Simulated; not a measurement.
BeS (zinc blende, F-43m) at seven volumes, r²SCAN in a plane-wave PAW code, scaled uniformly. One row is withheld.

```tsv
V (Å³/atom)	P (GPa)	gap on the k-mesh (eV)
13.126	10.97	3.36
13.559	6.78	3.44
13.992	3.15	3.52
14.425	0.00	3.59
14.857	-2.72	3.65
15.290	?	?
15.723	-7.14	3.76
```

Q: Fit the shown pressures and predict the withheld one.

A: P = (3/2)B₀(x^(7/2) − x^(5/2))[1 + (3/4)(B′ − 4)(x − 1)] with x = (V₀/V)^(2/3). Least squares on the six rows gives V₀ = 14.425 Å³/atom, B₀ = 97.4 GPa, B′ = 3.74. At V = 15.290, x = 0.9619 and P = -5.09 GPa. The run itself gave -5.09 GPa.

Q: Do the same for the gap.

A: A parabola in y = ln(V/V₀) gives E_g = 3.59 + (2.2)y + (-2)y² eV; at y = 0.0582 that is 3.71 eV. The run gave 3.71 eV.

The cell was relaxed with r²SCAN under the symmetry of its start; phonons on a q-mesh show no instability.

Potentials: the later of the program's two PAW sets.
